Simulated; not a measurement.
Input:

Input:
```yaml
crystal:
  lattice:
    - [0.0, 1.9722978309, 1.9722978309]
    - [1.9722978309, 0.0, 1.9722978309]
    - [1.9722978309, 1.9722978309, 0.0]
  atoms:
    - { symbol: Pd, position: [0.0, 0.0, 0.0] }
kpoints:
  mp_grid: { grid: [18, 18, 18] }
basis: { xc_grid: 2 }
hamiltonian:
  xc: pbe
  pseudopotentials: { kind: paw }
scf:
  occupations: { method: gaussian, width: 0.1 }
relax:
  f_tol: 0.01
  max_steps: 60
  cell: { stress_tol: 0.015 }
output: { eigenvalues: true }
```

Output (shortened):

```
Pseudopotential: Pd, paw, valence charge 18
Functional definition: PBE
Crystal: 1 atoms, lattice volume = 15.344 Å³
Basis set: ecut = 420 eV, 307 PW (Γ), exchange–correlation on 40×40×40 points (8 copies of the dense FFT grid, shifted against one another)
Bands: 13, of which v1, the nominal top of the filled ones, is band 9 counted from 1 (8 counted from 0)
Symmetry: 48 space group operations
Space group: Fm-3m (ITA 225), of the structure as read, at distance tolerance 2.5e-5 Å
k-points: 195 of 5832
SCF iter   1: F=—  HF=-6972.857815 eV  |F-HF|=—  |Δ(HF+E_count)|=         —  Δρ=4.64e-3  dr2=1.25e-3  ethr=1.77e-3  ⟨swp⟩=5.0  Hψ=14684  notcnv=0
preconditioner: auto → none
SCF iter   2: F=—  HF=-6972.857626 eV  |F-HF|=—  |Δ(HF+E_count)|=   1.89e-4  Δρ=2.24e-3  dr2=1.74e-4  ethr=6.94e-6  ⟨swp⟩=1.2  Hψ=4139  notcnv=0
SCF iter   3: F=—  HF=-6972.857726 eV  |F-HF|=—  |Δ(HF+E_count)|=   1.00e-4  Δρ=6.22e-4  dr2=4.19e-5  ethr=9.67e-7  ⟨swp⟩=1.0  Hψ=2535  notcnv=0
SCF iter   4: F=—  HF=-6972.857722 eV  |F-HF|=—  |Δ(HF+E_count)|=   3.94e-6  Δρ=8.59e-5  dr2=3.55e-7  ethr=2.33e-7  ⟨swp⟩=2.1  Hψ=3374  notcnv=0
iter 5 did not close the SCF: its close was put off for the readings that it lacked (scf_convergence_deferred on its scf_iter line)
SCF iter   5: F=-6972.857723 eV  HF=-6972.857723 eV  |F-HF|=2.40e-8  |Δ(HF+E_count)|=   4.25e-7  Δρ=2.36e-5  dr2=5.07e-8  ethr=1.97e-9  ⟨swp⟩=2.7  Hψ=4402  notcnv=0
SCF iter   6: F=-6972.857723 eV  HF=-6972.857723 eV  |F-HF|=2.38e-9  |Δ(HF+E_count)|=   1.12e-8  Δρ=6.68e-6  dr2=4.39e-9  ethr=2.82e-10  ⟨swp⟩=2.0  Hψ=7616  notcnv=0
SCF 1 converged in 6 iterations: F = -6972.857723 eV  dr2 = 4.39e-9
relax step   1: F+E_penalty+E_count = -6972.85772277 eV  Δ(F+E_penalty+E_count) = +0.000e0 eV  max|allowed force component| = 0.000e0 eV/Å  Δτ_max = 0.0000 Å  P = -0.313 GPa  Ω = 15.344 Å³  (6 SCF iters, dr2 threshold 1.00e-7 eV, accepted)
Crystal: 1 atoms, lattice volume = 15.294 Å³
iter 1 solved again at ethr=7.37e-8 eV; its pass at ethr=3.10e-3 eV (dr2=1.33e-5 eV) is discarded
SCF iter   1: F=—  HF=-6972.857757 eV  |F-HF|=—  |Δ(HF+E_count)|=         —  Δρ=3.35e-4  dr2=1.61e-5  ethr=7.37e-8  ⟨swp⟩=2.1  Hψ=16354  notcnv=0
preconditioner: auto → none
SCF iter   2: F=—  HF=-6972.857755 eV  |F-HF|=—  |Δ(HF+E_count)|=   2.12e-6  Δρ=2.09e-4  dr2=3.18e-6  ethr=7.37e-8  ⟨swp⟩=2.0  Hψ=3488  notcnv=0
SCF iter   3: F=—  HF=-6972.857754 eV  |F-HF|=—  |Δ(HF+E_count)|=   7.35e-7  Δρ=7.82e-5  dr2=4.79e-7  ethr=1.77e-8  ⟨swp⟩=2.3  Hψ=3753  notcnv=0
SCF iter   4: F=-6972.857754 eV  HF=-6972.857754 eV  |F-HF|=1.11e-9  |Δ(HF+E_count)|=  4.51e-10  Δρ=1.69e-5  dr2=2.11e-8  ethr=5.56e-10  ⟨swp⟩=3.3  Hψ=6950  notcnv=0
SCF 2 converged in 4 iterations: F = -6972.857754 eV  dr2 = 2.11e-8
relax step   2: F+E_penalty+E_count = -6972.85775434 eV  Δ(F+E_penalty+E_count) = -3.157e-5 eV  max|allowed force component| = 0.000e0 eV/Å  Δτ_max = 0.0000 Å  P = +0.243 GPa  Ω = 15.294 Å³  energy of the carried Pulay correction = +2.015e-5 eV  (4 SCF iters, …
Crystal: 1 atoms, lattice volume = 15.316 Å³
iter 1 solved again at ethr=1.12e-8 eV; its pass at ethr=3.10e-3 eV (dr2=2.01e-6 eV) is discarded
SCF iter   1: F=—  HF=-6972.857762 eV  |F-HF|=—  |Δ(HF+E_count)|=         —  Δρ=1.31e-4  dr2=2.60e-6  ethr=1.12e-8  ⟨swp⟩=2.1  Hψ=16406  notcnv=0
preconditioner: auto → none
SCF iter   2: F=—  HF=-6972.857762 eV  |F-HF|=—  |Δ(HF+E_count)|=   7.73e-8  Δρ=8.23e-5  dr2=5.21e-7  ethr=1.12e-8  ⟨swp⟩=2.0  Hψ=3495  notcnv=0
SCF iter   3: F=-6972.857762 eV  HF=-6972.857762 eV  |F-HF|=6.69e-9  |Δ(HF+E_count)|=   1.31e-7  Δρ=2.97e-5  dr2=6.66e-8  ethr=5.56e-10  ⟨swp⟩=2.8  Hψ=9211  notcnv=0
SCF 3 converged in 3 iterations: F = -6972.857762 eV  dr2 = 6.66e-8
relax step   3: F+E_penalty+E_count = -6972.85776220 eV  Δ(F+E_penalty+E_count) = -7.857e-6 eV  max|allowed force component| = 0.000e0 eV/Å  Δτ_max = 0.0000 Å  P = -0.002 GPa  Ω = 15.316 Å³  energy of the carried Pulay correction = +1.134e-5 eV  (3 SCF iters, …
Crystal: 1 atoms, lattice volume = 15.316 Å³
iter 1 solved again at ethr=1.70e-8 eV; its pass at ethr=3.10e-3 eV (dr2=3.05e-6 eV) is discarded
SCF iter   1: F=—  HF=-6972.857750 eV  |F-HF|=—  |Δ(HF+E_count)|=         —  Δρ=2.80e-5  dr2=6.26e-8  ethr=1.70e-8  ⟨swp⟩=2.5  Hψ=20607  notcnv=0
preconditioner: auto → none
SCF iter   2: F=—  HF=-6972.857750 eV  |F-HF|=—  |Δ(HF+E_count)|=   6.95e-8  Δρ=1.59e-5  dr2=1.32e-8  ethr=3.48e-10  ⟨swp⟩=2.0  Hψ=3315  notcnv=0
SCF iter   3: F=—  HF=-6972.857750 eV  |F-HF|=—  |Δ(HF+E_count)|=   3.98e-9  Δρ=6.97e-6  dr2=7.75e-9  ethr=7.35e-11  ⟨swp⟩=2.2  Hψ=4022  notcnv=0
SCF iter   4: F=—  HF=-6972.857750 eV  |F-HF|=—  |Δ(HF+E_count)|=   1.68e-9  Δρ=5.85e-7  dr2=1.07e-11  ethr=4.30e-11  ⟨swp⟩=2.1  Hψ=3398  notcnv=0
SCF iter   5: F=-6972.857750 eV  HF=-6972.857750 eV  |F-HF|=2.73e-12  |Δ(HF+E_count)|=  1.09e-11  Δρ=7.75e-8  dr2=3.87e-13  ethr=1.00e-12  ⟨swp⟩=4.9  Hψ=9064  notcnv=0
SCF 4 converged in 5 iterations: F = -6972.857750 eV  dr2 = 3.87e-13
relax step   4: F+E_penalty+E_count = -6972.85774971 eV  Δ(F+E_penalty+E_count) = +1.249e-5 eV  max|allowed force component| = 0.000e0 eV/Å  Δτ_max = 0.0000 Å  P = +0.000 GPa  Ω = 15.316 Å³  stress off target by 1.63e-4 GPa  SCF on the basis re-selected at …
basis re-selected at this cell: Δ(F+E_penalty+E_count) = +1.249e-5 eV, ΔP = +0.002 GPa vs the last step
SCF converged after 5 iterations
Stability not checked: this state was not tested for a lower state beside it, because too few of the mixer's solves of this state at the end of the SCF gave a …
Free energy (F): -6972.857750 eV
Harris-Foulkes:  -6972.857750 eV  (|F-HF|=2.73e-12)
Internal energy: -6972.845543 eV  (E = F + TS)
E sigma→0 (E₀):  -6972.851646 eV
Entropy (-TS):   -0.012206 eV (-12.206 meV/atom)
Fermi energy:    18.830605 eV
--- Per-component energies (eV) ---
  E_band       = -151.747866
  E_kinetic    = 513.132065
  E_local      = -1801.498806  (includes V_loc(G=0)·N_el)
  E_nonlocal   = 217.195233
  E_hartree    = 730.065626
  E_xc         = -168.481365
  E_vxc        = -211.360712  (∫ρ·V_xc dr)
  E_paw        = -3750.191439  (= ΣΔE_a)
  E_vpaw       = -329.347123  (= ΣTr[D̂ρ^β])
  E_aug_tail   = 0.000199  (compensation charges beyond the density's cutoff)
  E_ewald      = -2713.067056
  E_smearing   = -0.012206  (= −TS)
  E_closure    =  0.000000  (closes the sum)
  Σ components = -6972.857750   (vs F -6972.857750, Δ=0.00e0)
  [band-id]    e_kinetic+e_local+e_nonlocal+2·e_hartree+e_vxc+e_vpaw+e_augmentation_tail = -151.747892   (vs E_band -151.747866, Δ=-2.63e-5)
--- Forces (eV/Å), atoms counted from 1 ---
  atom   1  Pd     0.00000000     0.00000000     0.00000000
  max |Σ_I F_I| component: 0.0 eV/Å
--- Stress (GPa, compression-positive) ---
        0.000163       0.000000       0.000000
        0.000000       0.000163       0.000000
        0.000000       0.000000       0.000163
  P = ⅓ Tr σ = 0.0002 GPa (0.002 kbar)
--- Band table (eV; the first three rows and the last of 195) ---
  k-point 0: bands = ["-65.1808", "-30.7082", "-30.7082", "-30.7082", "11.9653", "16.1567", "16.1567", "16.1567", "17.6730", "17.6730", "35.8325", "40.3419", "40.3419"]
  k-point 1: bands = ["-65.1794", "-30.7193", "-30.7098", "-30.7098", "12.0745", "16.1192", "16.1939", "16.1939", "17.6554", "17.6554", "35.9419", "39.6166", "40.4601"]
  k-point 2: bands = ["-65.1754", "-30.7509", "-30.7144", "-30.7144", "12.3903", "16.0255", "16.2909", "16.2909", "17.6187", "17.6187", "36.1675", "38.1356", "40.7980"]
  k-point 194: bands = ["-65.1198", "-30.9637", "-30.9282", "-30.8455", "14.7166", "15.3106", "16.0150", "17.6396", "19.1043", "26.7945", "28.2481", "28.8805", "30.1840"]
--- Relaxed structure (3 steps of the walk, 3 accepted, 1 SCFs on fresh bases) ---
  F+E_penalty+E_count = -6972.85774971 eV   max|allowed force component| = 0.000e0 eV/Å   (the final SCF, on the basis selected at the relaxed cell)
  cell:  # Å, volume = 15.3157 Å³
    - [0.0, 1.9710723518037554, 1.9710723518037554]
    - [1.9710723518037554, 0.0, 1.9710723518037554]
    - [1.9710723518037554, 1.9710723518037554, 0.0]
  atoms:
    - { symbol: Pd, position: [0.0, 0.0, 0.0] }
```

Cost: about 15 core-seconds (a rough figure) on shared cores.

The cell was relaxed with PBE under the symmetry of its start. The run is not spin-polarised. Spin–orbit coupling is left out wherever it is not named.

Potentials: the later of the program's two PAW sets.

The program is a plane-wave DFT code.
